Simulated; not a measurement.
Si3N4 in space group I-43d (No. 220; N on 16c, Si on 12b) under volume change, plane-wave PAW r²SCAN, atoms relaxed in a fixed cubic cell at each volume.

```
V (Å³/atom)  E − E(relaxed) (meV/atom)  P (GPa)  gap on the k-mesh (eV)
-----------  -------------------------  -------  ----------------------
8.690                             76.4    30.44                    4.91
8.977                             32.4    18.96                    4.88
9.263                              7.8     8.86                    4.85
9.550                              0.0     0.02                    4.75
9.836                              7.0    -7.66                    4.62
10.123                            26.8   -14.34                    4.48
10.409                            57.7   -20.13                    4.35
```

**Question.** What does a third-order Birch–Murnaghan fit give for V₀, B₀ and B′?

**Answer.** V₀ = 9.55 Å³/atom, B₀ = 273 GPa, B′ = 3.5.

**Question.** How does the gap respond to pressure near equilibrium?

**Answer.** It widens under compression and narrows under expansion, and the response is not linear: from 4.75 eV it rises to 4.85 eV at 8.86 GPa, but falls to 4.62 eV at -7.66 GPa (for the gap sampled on this mesh).

The workflow started from an entry of the Crystallography Open Database (COD), which files this formula under 4 space groups. It is the willemite-II type, a hypothetical polymorph of Si3N4 proposed from calculations, not the phase usual at ambient conditions (space group No. 176). The cell was relaxed with r²SCAN under the symmetry of its start; whether a distortion lowers the energy is not shown.

Potentials: the earlier of the program's two PAW sets. The files were generated under PBE; for other functionals the program regenerates the frozen cores, and for LDA and PBEsol the local potential too.
